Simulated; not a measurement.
**HPbNO4: rattling a relaxed structure**

The structure comes from a generated guess, relaxed at this level; another structure or a mixture of phases may lie lower.

Computed with DFT PBE, scalar-relativistic, plane waves, PAW. Settings: cutoff 420 eV, Γ-centred mesh 6×6×4 on the computed 7-atom cell, Gaussian smearing of 0.02 eV; no spin polarisation.

The cell below (7 atoms, space group P1 (No. 1)) is relaxed within its symmetry.

```yaml
crystal:
  lattice:
    - [3.85404, 0.14384, 0.09012]
    - [-0.25320, 5.52698, 0.16471]
    - [-0.48197, -1.92720, 5.72025]
  atoms:
    - { symbol: H, position: [0.10913, 0.65718, 0.54463] }
    - { symbol: Pb, position: [0.61029, 0.52127, 0.15100] }
    - { symbol: N, position: [0.91580, 0.96263, 0.95867] }
    - { symbol: O, position: [0.01384, 0.13639, 0.88084] }
    - { symbol: O, position: [0.72397, 0.01057, 0.12858] }
    - { symbol: O, position: [0.00389, 0.73732, 0.87043] }
    - { symbol: O, position: [0.11927, 0.59324, 0.37651] }
```

For the test it was strained at random (σ = 1.5 % a component), the atoms were moved at random (σ = 0.05 Å), and all was relaxed again on a coarse 4×4×2 mesh (in the run’s order of axes) with 0.10 eV smearing, with no symmetry imposed.

Weakly bound directions are ill-defined at this level, which has no dispersion term. Spin–orbit coupling, which can matter for Pb, is left out.

Question: Is the structure stable against such a distortion?

Answer: It returns, within 1 meV/atom of the unmoved cell on that mesh and with the same symmetry when read at 0.1 Å. So it is stable against the distortions that fit this cell and that this random move excites. Modes that don't fit the cell aren't tested.

Wall-clock times with 7 atoms in the input, where recorded: PBE single point, 3.2 s; PBE cell relaxation (2 runs), 43 s to 6.1 min each. They ran on one thread of Intel Xeon 6975P-C (Granite Rapids). Launch command: `dft run input.yaml --threads 1 --pin off --max-ram 2816MiB --backend cpu --events-out ev --progress --plain --runs-dir out`. This isn't a like-for-like benchmark. The hosts were shared, so the times are rough. The program was a development build.
